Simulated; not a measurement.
Question: Each is relaxed and computed with DFT-r²SCAN with PAW potentials. Which is the only metal?
(A) Nb2SnC, P6_3/mmc (Nb on 4f, Sn on 2d, C on 2a)
(B) FeLi4Nb6O18, P3 (Pearson symbol hP29)
(C) CuLi2Nb4O12, P1 (Pearson symbol aP19)
(D) LiNbSe2, P6_3/mmc (Li on 2a, Nb on 2b, Se on 4f)

Answer: A, Nb2SnC, P6_3/mmc (Nb on 4f, Sn on 2d, C on 2a). Nb2SnC: metal; LiNbSe2: gap 0.74 eV (indirect); CuLi2Nb4O12: gap 0.97 eV (indirect); FeLi4Nb6O18: gap 0.50 eV (indirect). Spin orders computed, not proven ground states: CuLi2Nb4O12, P1 (Pearson symbol aP19) ferromagnetic; FeLi4Nb6O18, P3 (Pearson symbol hP29) ferromagnetic. Typed or built starts, not in the databases checked: CuLi2Nb4O12, P1 (Pearson symbol aP19); FeLi4Nb6O18, P3 (Pearson symbol hP29). Standing as an ambient phase not checked: Nb2SnC, P6_3/mmc (Nb on 4f, Sn on 2d, C on 2a); LiNbSe2, P6_3/mmc (Li on 2a, Nb on 2b, Se on 4f). All cells were relaxed under the symmetry of their starts (and spin orders); stability against distortions was not tested throughout. Rows with no word on spin ran without spin polarisation. No Hubbard U is applied. Scalar-relativistic: spin–orbit coupling is off unless named, which matters more the heavier the elements.

Potentials: the later of the program's two PAW sets.
